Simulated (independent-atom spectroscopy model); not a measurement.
## X-ray reflectivity of GaAs / CeO₂ / AlAs / SrTiO₃

Model calculation of the specular X-ray reflectivity by Parratt recursion with Névot-Croce roughness and Henke factors; no beam divergence or background; θ is the grazing angle of incidence, not 2θ. Photon energy 17479.3 eV; layers from the top.

| layer | density (g/cm³) | thickness (nm) | roughness of its top (nm) |
| --- | --- | --- | --- |
| GaAs | 4.64 | 36.2 | 0.87 |
| CeO₂ | 6.57 | 27.2 | 0.94 |
| AlAs | 3.62 | 17.1 | 0.36 |
| SrTiO₃ | 5.12 | substrate | 0.31 |

(θ (°), log₁₀ R): (0.060, -0.03), (0.070, -0.03), (0.080, -0.04), (0.090, -0.05), (0.100, -0.06), (0.110, -0.07), (0.120, -0.10), (0.130, -0.16), (0.140, -0.58), (0.150, -0.42), (0.160, -2.15), (0.170, -0.96), (0.180, -1.24), (0.190, -1.50), (0.200, -1.70), (0.210, -1.46), (0.220, -2.01), (0.230, -1.69), (0.240, -3.85), (0.250, -1.93), (0.260, -2.13), (0.270, -2.53), (0.280, -2.53), (0.290, -2.80), (0.300, -2.75), (0.310, -2.14), (0.320, -2.87), (0.330, -2.91), (0.340, -2.81), (0.350, -3.77), (0.360, -2.73), (0.370, -2.93), (0.380, -3.66), (0.390, -3.68), (0.400, -3.06), (0.410, -3.91), (0.420, -3.24), (0.430, -3.03), (0.440, -4.18), (0.450, -3.27), (0.460, -3.45), (0.470, -4.57), (0.480, -3.74), (0.490, -3.98), (0.500, -4.78), (0.510, -4.11), (0.520, -3.52), (0.530, -4.01), (0.540, -4.15), (0.550, -3.72), (0.560, -4.60), (0.570, -3.93), (0.580, -3.89), (0.590, -5.10), (0.600, -4.99), (0.610, -4.61), (0.620, -4.64), (0.630, -5.74), (0.640, -4.20), (0.650, -4.23)

The reflectivity stays below one half from 0.14° on. Away from its ends the grid shows 17 minima deeper than 0.02 in log₁₀ R, and log₁₀ R is -4.2 at 0.65°. Above the critical angle this step would barely resolve the fastest fringes.
